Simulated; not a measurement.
Mn:
```
CELL_PARAMETERS angstrom
      0.00000     1.71448     1.71448
      1.71448     0.00000     1.71448
      1.71448     1.71448     0.00000
ATOMIC_POSITIONS crystal
  Mn 0.00000 0.00000 0.00000
```

Relaxed with LDA. Special points in fractions of this cell's reciprocal vectors: Γ (0.000, 0.000, 0.000); X (0.500, 0.000, 0.500); U (0.625, 0.250, 0.625); K (0.375, 0.375, 0.750); L (0.500, 0.500, 0.500); W (0.500, 0.250, 0.750).

Task: List the band energies nearest the Fermi level at these points for LDA (plane waves, PAW).

Result: In eV from the Fermi level; about four levels below and three above (degenerate sets whole), none deeper than 8.9 eV; … stands for higher levels left out; points with the same levels are listed once.

```csv
k,below,above
Γ,-8.58 -1.27 -1.27 -1.27,…
X,-5.19 -4.31,1.84 …
U,-4.14 -3.46 -0.82,0.78 …
L,-4.89 -1.42 -1.42,0.63 …
W,-3.86 -2.38 -2.38,0.35 …
```

Space group Fm-3m (fcc (Cu type)). This is a known high-temperature phase of the composition, computed here at zero pressure and temperature. The LDA relaxation kept the symmetry of its start; whether a distortion lowers the energy is not shown. The workflow began spin-polarised and lost its moments.

Potentials: the later of the program's two PAW sets.
